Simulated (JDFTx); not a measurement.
System: Si(1 0 -1 0) (P6_3/mmc bulk; lattice of mp-165, not re-optimised at this level), 1x1 cell of 16 atoms in 8 planes, area 24.26 Å² a face, 11.1 Å between the outermost planes in a cell 27.1 Å high; k mesh 6×4×1, Fermi width 0.003 Ha, no spin polarisation. This isn't the element's usual form at ambient conditions. Neither spin polarisation nor a larger cell was tried.

Level of theory: PBE, GBRV ultrasoft potentials, plane waves to 20/100 Ha; code: a modified build of JDFTx. Vacuum. The outer atoms relax from bulk positions, keeping the cell's symmetry; the lattice is not PBE's own optimum in this code, and that strain can shift the moves by a few hundredths of an ångström. Input:

```
lattice \
  7.2401451368 0.0000000000 0.0000000000 \
  0.0000000000 11.9669174513 0.0000000000 \
  0.0000000000 0.0000000000 51.2115779774
coords-type Lattice
ion Si 0.7500000000 0.9369900000 -0.2040602880 1
ion Si 0.7500000000 0.5630100000 -0.2040602880 1
ion Si 0.2500000000 0.0630100000 -0.1632482300 1
ion Si 0.2500000000 0.4369900000 -0.1632482300 1
ion Si 0.2500000000 0.9369900000 -0.0816241150 0
ion Si 0.2500000000 0.5630100000 -0.0816241150 0
ion Si 0.7500000000 0.0630100000 -0.0408120580 0
ion Si 0.7500000000 0.4369900000 -0.0408120580 0
ion Si 0.7500000000 0.9369900000 0.0408120580 0
ion Si 0.7500000000 0.5630100000 0.0408120580 0
ion Si 0.2500000000 0.0630100000 0.0816241150 0
ion Si 0.2500000000 0.4369900000 0.0816241150 0
ion Si 0.2500000000 0.9369900000 0.1632482300 1
ion Si 0.2500000000 0.5630100000 0.1632482300 1
ion Si 0.7500000000 0.0630100000 0.2040602880 1
ion Si 0.7500000000 0.4369900000 0.2040602880 1
ion-species pseudo/si_pbe_v1.upf
elec-cutoff 20 100
elec-ex-corr gga-PBE
coulomb-interaction Slab 001
coulomb-truncation-embed 0 0 0
kpoint-folding 6 4 1
elec-smearing Fermi 0.003
lcao-params 10
elec-n-bands 39
converge-empty-states yes
electronic-scf nIterations 100 energyDiffThreshold 1e-07
ionic-minimize nIterations 10 energyDiffThreshold 1e-5 knormThreshold 4e-4
dump-name vac.$VAR
dump End State Ecomponents EigStats BandEigs Forces ElecDensity IonicPositions Fillings Kpoints Dtot
```

Question: How far do the free atoms of the upper face move along the normal, and how much energy is released?

Answer: Si (atom 15) -0.15 Å, Si (atom 16) -0.15 Å, Si (atom 13) 0.03 Å, Si (atom 14) 0.03 Å (positive: outward). The free energy falls by 0.348 eV per cell, 115 mJ/m².
